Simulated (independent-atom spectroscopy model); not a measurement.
# X-ray reflectivity of CeO₂ / Fe / Si

Simulated: specular X-ray reflectivity by Parratt recursion with Névot-Croce roughness and Henke factors; no beam divergence or background; θ is the grazing angle of incidence, not 2θ. Photon energy 8047.8 eV; layers from the top.

```
layer  density (g/cm³)  thickness (nm)  roughness of its top (nm)
 CeO₂             6.72            9.64                       0.47
   Fe             6.88            3.75                       0.71
   Si             2.33       substrate                       0.18
```

```csv
θ (°),log₁₀ R
0.1,-0.04
0.15,-0.06
0.2,-0.09
0.25,-0.14
0.3,-0.23
0.35,-0.41
0.4,-0.80
0.45,-1.64
0.5,-1.97
0.55,-1.61
0.6,-1.63
0.65,-1.91
0.7,-2.51
0.75,-3.56
0.8,-2.78
0.85,-2.48
0.9,-2.48
0.95,-2.71
1,-3.23
1.05,-4.29
1.1,-3.58
1.15,-3.19
1.2,-3.12
1.25,-3.28
1.3,-3.71
1.35,-4.84
1.4,-4.35
1.45,-3.77
1.5,-3.61
1.55,-3.68
1.6,-3.99
1.65,-4.72
1.7,-5.57
1.75,-4.40
1.8,-4.10
1.85,-4.06
1.9,-4.24
1.95,-4.68
2,-5.72
2.05,-5.15
2.1,-4.63
2.15,-4.48
2.2,-4.54
2.25,-4.81
2.3,-5.38
2.35,-5.73
2.4,-5.16
2.45,-4.90
2.5,-4.86
2.55,-5.01
```

The reflectivity stays below one half from 0.35° on. Away from its ends the grid shows 7 minima deeper than 0.02 in log₁₀ R, and log₁₀ R is -5.0 at 2.55°.
